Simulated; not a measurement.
Input, command and steps of a relaxation.

```yaml
crystal:
  lattice:
    - [3.7571136229, 0.0, 0.0]
    - [-1.8785568114, 3.2537558423, 0.0]
    - [0.0, 0.0, 6.016887902]
  atoms:
    - { symbol: Nb, position: [0.3333333333, 0.6666666667, 0.0] }
    - { symbol: Nb, position: [0.6666666667, 0.3333333333, 0.5] }
    - { symbol: Ga, position: [0.3333333333, 0.6666666667, 0.3821] }
    - { symbol: Ga, position: [0.6666666667, 0.3333333333, 0.8821] }
basis:
  ecutwfc: 420
kpoints:
  mp_grid: { grid: [6, 6, 4] }
hamiltonian:
  xc: pbe
scf:
  occupations: { method: gaussian, width: 0.1 }
  lower_state_search: "off"
output:
  forces: true
  stress: true
  eigenvalues: true
relax:
  adjacent_minimum: "off"
  f_tol: 0.04
  max_steps: 70
  cell: { stress_tol: 0.4 }
```

```bash
dft run input.yaml --threads 1 --pin off --max-ram 2560MiB --backend cpu --events-out ev --progress --plain --runs-dir out
```

All numbers below come from DFT PBE, scalar-relativistic, plane waves, PAW.

Of 11 frames 9 are shown, positions in Å and forces in eV/Å; the SCF threshold varies from step to step. Steps run on the plane waves of an earlier cell, with a Pulay correction in the pressure. The basis is chosen afresh for the last frame, the zero of the energies, and at times for earlier ones too; energy and pressure step there, also at an unchanged geometry. Here that happened at step 9 (-20 meV/atom, 1.5 GPa); the frames before carry an error of that size.

```xyz
4
Lattice="3.7571 0.0000 0.0000 -1.8786 3.2538 0.0000 0.0000 0.0000 6.0169" Properties=species:S:1:pos:R:3:forces:R:3 pbc="T T T" step=1 free_energy_over_end_meV_per_atom=1283.24 pressure_GPa=40.25
Nb    0.0000    2.1692    0.0000    0.0000    0.0000   -0.2488
Nb    1.8786    1.0846    3.0084    0.0000    0.0000   -0.2488
Ga    0.0000    2.1692    2.2991    0.0000    0.0000    0.2488
Ga    1.8786    1.0846    5.3075    0.0000    0.0000    0.2488
4
Lattice="3.9403 0.0000 0.0000 -1.9701 3.4124 0.0000 0.0000 0.0000 6.2115" Properties=species:S:1:pos:R:3:forces:R:3 pbc="T T T" step=2 free_energy_over_end_meV_per_atom=833.39 pressure_GPa=17.69
Nb    0.0000    2.2749   -0.0121    0.0000    0.0000   -0.3655
Nb    1.9701    1.1375    3.0937    0.0000    0.0000   -0.3655
Ga    0.0000    2.2749    2.3855    0.0000    0.0000    0.3655
Ga    1.9701    1.1375    5.4912    0.0000    0.0000    0.3655
4
Lattice="4.1231 0.0000 0.0000 -2.0616 3.5707 0.0000 0.0000 0.0000 6.1846" Properties=species:S:1:pos:R:3:forces:R:3 pbc="T T T" step=3 free_energy_over_end_meV_per_atom=620.86 pressure_GPa=6.26
Nb    0.0000    2.3805   -0.0571    0.0000    0.0000   -0.6988
Nb    2.0616    1.1902    3.0352    0.0000    0.0000   -0.6988
Ga    0.0000    2.3805    2.4202    0.0000    0.0000    0.6988
Ga    2.0616    1.1902    5.5126    0.0000    0.0000    0.6988
4
Lattice="4.3063 0.0000 0.0000 -2.1532 3.7294 0.0000 0.0000 0.0000 5.9281" Properties=species:S:1:pos:R:3:forces:R:3 pbc="T T T" step=4 free_energy_over_end_meV_per_atom=408.66 pressure_GPa=-1.14
Nb    0.0000    2.4863   -0.1378    0.0000    0.0000   -1.0503
Nb    2.1532    1.2431    2.8263    0.0000    0.0000   -1.0503
Ga    0.0000    2.4863    2.4030    0.0000    0.0000    1.0503
Ga    2.1532    1.2431    5.3670    0.0000    0.0000    1.0503
4
Lattice="4.4286 0.0000 0.0000 -2.2143 3.8352 0.0000 0.0000 0.0000 5.6317" Properties=species:S:1:pos:R:3:forces:R:3 pbc="T T T" step=5 free_energy_over_end_meV_per_atom=206.95 pressure_GPa=-5.03
Nb    0.0000    2.5568   -0.2119    0.0000    0.0000   -1.0259
Nb    2.2143    1.2784    2.6040    0.0000    0.0000   -1.0259
Ga    0.0000    2.5568    2.3637    0.0000    0.0000    1.0258
Ga    2.2143    1.2784    5.1796    0.0000    0.0000    1.0258
4
Lattice="4.4452 0.0000 0.0000 -2.2226 3.8496 0.0000 0.0000 0.0000 5.1881" Properties=species:S:1:pos:R:3:forces:R:3 pbc="T T T" step=7 free_energy_over_end_meV_per_atom=22.01 pressure_GPa=-0.10
Nb    0.0000    2.5664   -0.3044    0.0000    0.0000   -0.0289
Nb    2.2226    1.2832    2.2896    0.0000    0.0000   -0.0289
Ga    0.0000    2.5664    2.2868    0.0000    0.0000    0.0288
Ga    2.2226    1.2832    4.8808    0.0000    0.0000    0.0288
4
Lattice="4.4486 0.0000 0.0000 -2.2243 3.8526 0.0000 0.0000 0.0000 5.1783" Properties=species:S:1:pos:R:3:forces:R:3 pbc="T T T" step=8 free_energy_over_end_meV_per_atom=21.93 pressure_GPa=-0.04
Nb    0.0000    2.5684   -0.3052    0.0000    0.0000   -0.0004
Nb    2.2243    1.2842    2.2839    0.0000    0.0000   -0.0004
Ga    0.0000    2.5684    2.2839    0.0000    0.0000    0.0004
Ga    2.2243    1.2842    4.8730    0.0000    0.0000    0.0004
4
Lattice="4.4486 0.0000 0.0000 -2.2243 3.8526 0.0000 0.0000 0.0000 5.1783" Properties=species:S:1:pos:R:3:forces:R:3 pbc="T T T" step=9 free_energy_over_end_meV_per_atom=2.19 pressure_GPa=1.42
Nb    0.0000    2.5684   -0.3052    0.0000    0.0000   -0.0004
Nb    2.2243    1.2842    2.2839    0.0000    0.0000   -0.0004
Ga    0.0000    2.5684    2.2839    0.0000    0.0000    0.0004
Ga    2.2243    1.2842    4.8730    0.0000    0.0000    0.0004
4
Lattice="4.4780 0.0000 0.0000 -2.2390 3.8781 0.0000 0.0000 0.0000 5.1786" Properties=species:S:1:pos:R:3:forces:R:3 pbc="T T T" step=11 free_energy_over_end_meV_per_atom=0.00 pressure_GPa=0.28
Nb    0.0000    2.5854   -0.3055    0.0000    0.0000    0.0038
Nb    2.2390    1.2927    2.2838    0.0000    0.0000    0.0038
Ga    0.0000    2.5854    2.2842    0.0000    0.0000   -0.0038
Ga    2.2390    1.2927    4.8735    0.0000    0.0000   -0.0038
```

The start puts this composition into another compound's structure type, which needn't suit it. At the end the space group is P6_3/mmc (tolerance 0.05 Å).

It took 59 s on 1 thread of Arm Neoverse V2, with other jobs on the host, peak memory 0.35 GiB.

The k mesh is coarse.